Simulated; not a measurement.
**MoSi2-type PaSi₂**

Method: PBE+U (U_eff = 3 eV on Pa 5f), scalar-relativistic; collinear spin; PAW, 420 eV, 12×12×12 k-mesh, Gaussian smearing of 0.05 eV. The datasets are the program's generated set soft_2.

```cif
data_structure
_symmetry_space_group_name_H-M 'I4/mmm'
_symmetry_Int_Tables_number 139
_cell_length_a 3.4404
_cell_length_b 3.4404
_cell_length_c 10.0377
_cell_angle_alpha 90.000
_cell_angle_beta 90.000
_cell_angle_gamma 90.000
_cell_volume 118.81
loop_
_atom_site_label
_atom_site_type_symbol
_atom_site_symmetry_multiplicity
_atom_site_Wyckoff_symbol
_atom_site_fract_x
_atom_site_fract_y
_atom_site_fract_z
_atom_site_occupancy
Pa1 Pa 2 a 0.00000 0.00000 0.00000 1
Si1 Si 4 e 0.00000 0.00000 0.29944 1
```

The cell came from substitution into a structure type; whether the compound takes it is for experiment to say.

Magnetic state: ferromagnetic, site spin moments Pa -0.87 μB.

Problem. Which orbitals carry the states at the Fermi level, and how many states are there?

Solution. Within 0.1 eV of it: Pa 6d 38 %, Si 3p 32 %, Pa 5f 21 % (shares among the projected shells). The density of states at the Fermi level is about 2 states/eV per cell, averaged over 0.3 eV.

Density of states (tetrahedra, averaged over 0.4 eV; states/eV per cell of 3 atoms; energy in eV from the Fermi level):

```csv
E (eV),DOS
-6.45,0.9
-6.05,0.8
-5.65,0.9
-5.25,0.5
-4.85,0.5
-4.45,0.8
-4.05,1.2
-3.65,1.4
-3.25,1.5
-2.85,1.6
-2.45,2.0
-2.05,2.3
-1.65,2.0
-1.25,2.6
-0.85,3.0
-0.45,2.4
-0.05,2.1
0.35,1.7
0.75,2.7
1.15,3.9
1.55,5.2
1.95,5.8
2.35,7.6
2.75,7.5
3.15,3.4
3.55,3.1
3.95,3.3
```

With a Hubbard U or exact exchange the result depends on the state in which the open shell ends, and a lower one can't be excluded. No spin–orbit coupling, a notable omission for heavy elements. Site moments are of spin, integrated over atomic spheres. A U this large suits insulating oxides and halides; in metallic or weakly ionic compounds it tends to overlocalise the f shell and to swell the cell, often by several per cent. Moments, order and f weight that it makes in a metal aren't predictions.

The run behind this (3 atoms in its input, 2 SCF iterations) took 2 min of wall time on 2 threads (processor not recorded). The program was a development build.
